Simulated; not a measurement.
This cell of Mg2Ge (anti-fluorite) is off equilibrium:

```
Mg2Ge
1.0
    0.00000     3.18361     3.18361
    3.18361     0.00000     3.18361
    3.18361     3.18361     0.00000
Ge Mg
1 2
Cartesian
  0.00000   0.00000   0.00000
  1.59180   1.59180   1.59180
  4.77541   4.77541   5.32541
```

Computed with r2SCAN (plane waves to 500 eV, PAW, scalar-relativistic). k mesh 7×7×7 (Γ-centred), Fermi-Dirac smearing 0.05 eV. Energies are smeared free energies. Stress and pressure are positive under compression. As the smearing reaches across the gap at some points, energies and forces of such displacements shift with the k mesh and the smearing. Mg2Ge was relaxed with its symmetry unable to fall.

Question: Predict the force on every atom, in eV/Å.

Answer: 
```
atom     Fx     Fy      Fz
----  -----  -----  ------
Ge1   0.000  0.000   1.250
Mg2   0.000  0.000   1.385
Mg3   0.000  0.000  -2.634
```

Question: Give the stress tensor in GPa and the pressure.

Answer: 
```
    2.1      2.6      0.0
    2.6      2.1      0.0
    0.0      0.0      6.6
```
The pressure, a third of the trace, is 3.6 GPa.

Question: In it atom 3 sits (0.000, 0.000, 0.550) Å away from its relaxed site. What is its energy relative to the relaxed cell?

Answer: 692 meV/cell.

(For displaced atoms, the force is minus the slope of the energy, and its curvature is a force constant, which sets phonon frequencies.)
